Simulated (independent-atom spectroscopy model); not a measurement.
# EuGa₂Se₄: ion backscattering

Material: EuGa₂Se₄, density 5.417 g/cm³ (from a DFT-relaxed cell). Simulated ion backscattering from a thin film (Rutherford cross sections with L'Ecuyer screening, mean atomic weights, no energy loss or resonances); ideal resolution, and atoms about as light as the ion give no peak.

Conditions: 2 MeV ⁴He ions, scattering angle 150°.

```csv
energy (keV),assignment,relative intensity,kinematic factor,cross section (b/sr)
1614,Ga,41.5,0.8069,1.42
1655,Se,100.0,0.8275,1.70
1813,Eu,85.5,0.9064,5.83
```

Question: How do the shares of the listed intensity compare with the atomic fractions?

Answer: Se: 44.0 % of the intensity, 57.1 % of the atoms; Eu: 37.7 % of the intensity, 14.3 % of the atoms; Ga: 18.3 % of the intensity, 28.6 % of the atoms. The Rutherford cross section grows roughly as Z².
